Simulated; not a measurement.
**Data sheet: MgBeS$_{2}$ (DFT)**

MgBeS2:
```yaml
crystal:
  lattice:
    - [3.68216, 0.00000, 0.00000]
    - [-1.84108, 3.18885, 0.00000]
    - [0.00000, 0.00000, 6.19191]
  atoms:
    - { symbol: Be, position: [0.33333, 0.66667, 0.00925] }
    - { symbol: S, position: [0.33333, 0.66667, 0.34449] }
    - { symbol: Mg, position: [0.66667, 0.33333, 0.51085] }
    - { symbol: S, position: [0.66667, 0.33333, 0.90541] }
```

Space group P3m1 (No. 156); conventional cell a = b = 3.682 Å, c = 6.192 Å, α = β = 90.00°, γ = 120.00°.

Method: PBEsol in a plane-wave PAW code. Geometry: relaxed at this level of theory. Other levels are named where they apply.

**Cell and energy**

```
Item                                                          Result
-----------------------------------------------------  -------------
Volume per atom                                             18.18 Å³
Density                                                   2.23 g/cm³
Formation energy from the elements (no fitted shifts)  -1.14 eV/atom
```

**Electronic structure**

```
Quantity                                                                                                                           Result
--------------------------------------------  -------------------------------------------------------------------------------------------
Band gap                                                                                                               3.46 eV (indirect)
Valence-band maximum                                                                                                                 at Γ
Conduction-band minimum                       off the standard path, at k = (0.000, -0.404, 0.352) in fractions of the reciprocal vectors
Smallest direct gap on the standard path                                                                                          3.54 eV
Electron effective mass                                                                            0.36, 0.36, 0.80 mₑ (principal values)
Hole effective mass, band 1 of 2 at the edge                                                                3.1 along x, 4.4 along z (mₑ)
Hole effective mass, band 2 of 2 at the edge                                                               0.28 along x, 4.4 along z (mₑ)
HSE06 gap on the PBEsol cell                                                                                                      4.62 eV
```

**Mechanics**

```
Quantity                                                                                                                               Value
-----------------------------------------------------------  -------------------------------------------------------------------------------
Bulk modulus (Birch–Murnaghan fit)                                                                                                  69.2 GPa
Pressure derivative B′                                                                                                                   3.8
Elastic constants (relaxed ions, GPa)                                   C11 = 106, C12 = 47.1, C13 = 44.0, C14 = -2.8, C33 = 158, C44 = 18.9
Mechanical stability                                                                                  stable (all eigenvalues of C positive)
Hill bulk and shear moduli                                                                                                 70.2 and 27.2 GPa
Young's modulus                                                                                                                     72.3 GPa
Poisson's ratio                                                                                                                         0.33
Debye temperature from the elastic constants                                                                                           444 K
Piezoelectric stress constants (proper, relaxed ions, C/m²)  e15 = e24 = -0.27, e16 = e21 = 0.44, e22 = -0.44, e31 = e32 = -0.14, e33 = 0.11
```

**Dielectric response**

```
Item                                                                                      Result
--------------------------------------------------------  --------------------------------------
Electronic dielectric constant ε∞ (DFPT)                               4.78 (xx = yy), 4.87 (zz)
Static dielectric constant ε0 (ions relaxed, cell fixed)               8.06 (xx = yy), 7.30 (zz)
Born charges (a third of the trace)                       Be +1.76, S -1.84 to -1.81, Mg +1.89 e
Largest static χ(2) component                                                           9.1 pm/V
```

**Phonons**

```
Item                                                                       Value
--------------------------------------------------  ----------------------------
Highest zone-centre frequency (without LO–TO term)                      568 cm⁻¹
Zone-centre stability                                     no imaginary mode at Γ
Dynamical stability on the path                     stable (no imaginary branch)
Zero-point energy                                                  56.0 meV/atom
Vibrational entropy at 300 K                             21.7 J/(K·mol of atoms)
```

The start of the workflow was typed in or built on a structure type; neither database checked (COD, Materials Project) lists it. Its standing as an ambient phase is unchecked. The PBEsol relaxation kept the symmetry of its start. The volume moved by 19 % from the start of the relaxation. Signs of piezoelectric constants follow the polarity of the cell as given. The references are the lowest solids computed at this level, not always the standard phases.

Potentials: the earlier of the program's two PAW sets. The files were generated under PBE; for other functionals the program regenerates the frozen cores, and for LDA and PBEsol the local potential too.
